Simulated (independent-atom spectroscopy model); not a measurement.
## X-ray reflectivity of W / GaAs

Simulated: specular X-ray reflectivity by Parratt recursion with Névot-Croce roughness and Henke factors; no beam divergence or background; θ is the grazing angle of incidence, not 2θ. Photon energy 10000 eV; layers from the top.

```tsv
layer	density (g/cm³)	thickness (nm)	roughness of its top (nm)
W	18.89	2.74	0.83
GaAs	5.32	substrate	0.58
```

(θ (°), log₁₀ R): (0.100, -0.02), (0.150, -0.03), (0.200, -0.04), (0.250, -0.17), (0.300, -0.41), (0.350, -0.59), (0.400, -0.75), (0.450, -0.91), (0.500, -1.07), (0.550, -1.23), (0.600, -1.40), (0.650, -1.57), (0.700, -1.74), (0.750, -1.92), (0.800, -2.11), (0.850, -2.31), (0.900, -2.52), (0.950, -2.74), (1.000, -2.98), (1.050, -3.24), (1.100, -3.51), (1.150, -3.82), (1.200, -4.15), (1.250, -4.50), (1.300, -4.82), (1.350, -5.02), (1.400, -5.06), (1.450, -5.02), (1.500, -4.99), (1.550, -4.99), (1.600, -5.02), (1.650, -5.07), (1.700, -5.14), (1.750, -5.23), (1.800, -5.34), (1.850, -5.45), (1.900, -5.58), (1.950, -5.72), (2.000, -5.87), (2.050, -6.02)

The reflectivity stays below one half from 0.3° on. Away from its ends the grid shows 1 minimum deeper than 0.02 in log₁₀ R, and log₁₀ R is -6.0 at 2.05°.
